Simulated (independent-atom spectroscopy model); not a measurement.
Electron backscattering and penetration of NaH₃SO₅

Material: NaH₃SO₅, density 2.043 g/cm³ (from a DFT-relaxed cell). Monte Carlo simulation with 6000 electron tracks, free-atom Dirac elastic cross sections and the Joy-Luo stopping power; no straggling, secondaries or channelling.

Beam tilt 45° from the normal.

| beam (keV) | backscatter coefficient | mean exit energy / beam energy | depth holding 99 % of tracks (nm) | median deposition depth (nm) | radius holding 90 % of exits (nm) |
| --- | --- | --- | --- | --- | --- |
| 2 | 0.23 | 0.62 | 77 | 24 | 54 |
| 15 | 0.21 | 0.62 | 2300 | 770 | 1700 |
| 50 | 0.20 | 0.61 | 19000 | 6300 | 14000 |

Run: 1.4 s of CPU time on 1 thread of Intel(R) Xeon(R) Processor @ 2.60GHz (shared host), peak memory 0.87 GiB.
